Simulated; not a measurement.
HfCrN and its competing phases

Method: DFT PBE, scalar-relativistic, plane waves, PAW. Settings: cutoff 420 eV, Γ-centred meshes spaced at most about 0.3 Å⁻¹, and about 0.25 Å⁻¹ or finer for metals (2π included), Gaussian smearing. Spin is collinear in cells that carry moments; the others ran without spin or lost their moments.

Formation energies are uncorrected and refer to the elements' standard structures at the same level (N₂ as a molecule).

All energies are static (0 K, no zero-point motion). These runs have no spin–orbit coupling, which can matter for Hf. Another magnetic order may lie lower.

The competitors are the elements and 11 reference phases of this chemical system (from databases or known types, among them Cr2N, Cr3N2, Cr3N4, CrN, CrN2, Hf2N, Hf3N2, Hf3N4), relaxed at the same level; other known phases may be missing.

The candidate was reached from: HoCoC type (P4/mmm).

```
Hf Cr N
1.0
     3.19622    0.00000    0.00000
     0.00000    3.19622    0.00000
     0.00000    0.00000    3.75565
Hf Cr N
1 1 1
Direct
  0.00000 0.00000 0.00000
  0.50000 0.50000 0.50000
  0.50000 0.50000 0.00000
```

Task: Where does it stand against these competitors?

Result: Not stable. Its formation energy is -0.847 eV/atom. The lowest competing mixture at this composition is this:

```
phase      space group         source  share of atoms  ΔE_f (eV/atom)
   Cr                -        element          0.3333         -0.0003
  HfN  Fm-3m (No. 225)  textbook type          0.6667          -1.657
```

The lowest database cell of Cr (-0.0003) lies slightly below the reference, hence the non-zero entry.

The mixture lies at -1.105 eV/atom, and the candidate lies 0.26 eV/atom above it. The candidate matches no cell in the subsets of the Crystallography Open Database and the Materials Project at hand. A phase this far over the hull is unlikely to be made. It carries parallel moments up to 0.8 μB.
